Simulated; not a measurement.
# SrHfN2 in 17 trial structures

SrHfN2 was placed in 17 structures, taken from a database of computed structures, borrowed from other compounds or built from prototypes, and relaxed with PBEsol and then r2SCAN+rVV10, symmetry kept. Energies are static, from a final single point; gaps are the least over its mesh and special points. Computed values for non-magnetic cells; some structures come from databases, others from prototypes and may be hypothetical.

```
                         start   ends in  volume (Å³/atom)  energy, r2SCAN+rVV10 (meV/atom)  gap, r2SCAN+rVV10 (eV)     shaken (PBEsol)
      ordering on rocksalt (f)    P4/mmm             14.15                              603                   metal       falls 408 meV
          KCrO2 type (No. 194)  P6_3/mmc             14.05                                0                    0.81  returns (16 atoms)
      ordering on rocksalt (d)    P4/nmm             14.54                              230                   metal   returns (8 atoms)
          ordering on rocksalt      R-3m             14.15                                5                    0.59  returns (16 atoms)
      ordering on wurtzite (c)      P3m1             18.06                              297                    1.86  returns (16 atoms)
database cell P4/nmm (8 atoms)    P4/nmm             16.51                               12                    1.93  returns (16 atoms)
      ordering on wurtzite (d)      P3m1             18.01                              567                   metal   returns (8 atoms)
      ordering on rocksalt (b)      Pmmn             14.22                               74                    1.11        falls 21 meV
        InAgSe2 type (No. 160)       R3m             18.04                              352                    2.23   returns (8 atoms)
         LiScO2 type (No. 141)  I4_1/amd             14.36                              255                    0.28       falls 157 meV
      ordering on wurtzite (b)    Pmn2_1             17.45                              138                    2.53   returns (8 atoms)
      ordering on rocksalt (c)      R-3m             14.62                              200                    0.31   returns (8 atoms)
         MgZrN2 type (No. 141)  I4_1/amd             14.36                              255                    0.28       falls 156 meV
         GaCuS2 type (No. 122)     I-42d             17.32                               96                    2.68  returns (16 atoms)
      ordering on rocksalt (e)  I4_1/amd             14.36                              255                    0.28       falls 157 meV
          ordering on wurtzite    Pmc2_1             17.93                              111                    1.97        falls 21 meV
  database cell R-3m (4 atoms)      R-3m             14.15                                5                    0.59   returns (8 atoms)
```
Energies count from the lowest cell; the last column tells what a randomly displaced small cell does when relaxed without symmetry, which tests only the distortions that fit it.

The two lowest cells, from KCrO2 type (No. 194) and ordering on rocksalt, differ by 5 meV an atom, too little for a functional to decide. Other structures, not tried here, could lie lower.

The start from database cell R-3m (4 atoms) relaxes into the same structure as ordering on rocksalt. The start from LiScO2 type (No. 141), MgZrN2 type (No. 141) relaxes into the same structure as ordering on rocksalt (e). The falls are PBEsol's, in meV an atom on the shaken cell's own mesh; a cell that falls isn't a minimum, and its place in the table may change once it distorts.

The cells in order of energy (the first three):
- KCrO2 type (No. 194): P6_3/mmc, 14.05 Å³ an atom. Around Sr lie 6 N at 2.61 Å; around Hf lie 6 N at 2.25 Å; around N lie 3 Hf at 2.25 Å and 3 Sr at 2.61 Å.
- ordering on rocksalt: R-3m, 14.15 Å³ an atom. Sr has 6 N at 2.62 Å; Hf has 6 N at 2.25 Å; N has 3 Hf at 2.25 Å and 3 Sr at 2.62 Å.
- database cell P4/nmm (8 atoms): P4/nmm, 16.51 Å³ an atom. Sr is surrounded by 5 N at 2.52–2.85 Å; Hf is surrounded by 5 N at 1.99–2.15 Å; N is surrounded by 4 Hf at 2.15 Å; N is surrounded by 1 Hf at 1.99 Å and 5 Sr at 2.52–2.85 Å.

The lowest symmetric cell:
```
Sr Hf N
1.0
     3.31710    0.00000    0.00000
    -1.65855    2.87269    0.00000
     0.00000    0.00000   11.79524
Sr Hf N
2 2 4
Direct
  0.33333 0.66667 0.25000
  0.66667 0.33333 0.75000
  0.00000 0.00000 0.50000
  0.00000 0.00000 0.00000
  0.33333 0.66667 0.90052
  0.66667 0.33333 0.09948
  0.66667 0.33333 0.40052
  0.33333 0.66667 0.59948
```

The runs are scalar-relativistic, without spin-orbit coupling.

Wall times: r2SCAN+rVV10 single point (17 runs, 4 to 8 atoms), 8.3 to 47 s each on 2 to 4 threads; PBEsol relaxation (34 runs, 4 to 16 atoms), 7.5 s to 10 min each on 2 to 4 threads, plus one NVIDIA H100 GPU for 8 of the runs; r2SCAN+rVV10 relaxation (17 runs, 4 to 8 atoms), 25 s to 2.6 min each on 2 to 4 threads. They ran on 2 to 4 threads of various AMD EPYC and Arm Neoverse processors, plus one NVIDIA H100 GPU for 8 of the runs. The times give a sense of scale, and aren't a controlled comparison. The hosts were shared, so the times are rough. The program was a development build.
